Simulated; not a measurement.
Al4C3:
```xyz
7
Lattice="1.6686 0.9633 8.3158 -1.6686 0.9633 8.3158 0.0000 -1.9267 8.3158" Properties=species:S:1:pos:R:3 pbc="T T T"
Al     0.0000     0.0000    21.7012
Al     0.0000     0.0000     3.2463
Al     0.0000     0.0000    17.6259
Al     0.0000     0.0000     7.3216
C      0.0000     0.0000    19.5402
C      0.0000     0.0000     5.4074
C      0.0000     0.0000     0.0000
```

Relaxed with r²SCAN. Special points in fractions of this cell's reciprocal vectors: Γ (0.000, 0.000, 0.000); T (0.500, 0.500, 0.500); H2 (0.824, 0.176, 0.500); H0 (0.500, -0.176, 0.176); L (0.500, 0.000, 0.000); S0 (0.338, -0.338, 0.000); S2 (0.662, 0.000, 0.338); F (0.500, 0.000, 0.500).

Problem. List the band energies nearest the valence-band maximum at these points for r²SCAN in a plane-wave PAW code.

Solution. In eV from the valence-band maximum; about four levels below and three above (degenerate sets whole), none deeper than 8.9 eV; points with the same levels are listed once.

```
k                         below                above
--  ---------------------------  -------------------
Γ   -0.83 -0.83 -0.36 0.00 0.00  3.51 4.65 6.07 6.07
T       -0.74 -0.74 -0.06 -0.06  3.75 5.54 6.18 6.18
H2      -3.35 -3.14 -2.18 -1.26       2.74 4.05 5.07
L       -2.72 -2.23 -1.92 -0.70       1.71 3.28 4.07
S0      -3.40 -2.96 -2.31 -1.26       2.74 4.04 4.96
F       -2.70 -2.01 -1.39 -0.89       1.79 2.90 4.28
```

Space group R-3m. The first step of the workflow began from a Materials Project structure, measured or hypothetical; the Crystallography Open Database files this formula in space group No. 166, but the cells were not matched. Whether it is the stable phase at ambient conditions was not checked. The cell was relaxed with r²SCAN under the symmetry of its start; whether a distortion lowers the energy is not shown.

Potentials: the later of the program's two PAW sets.
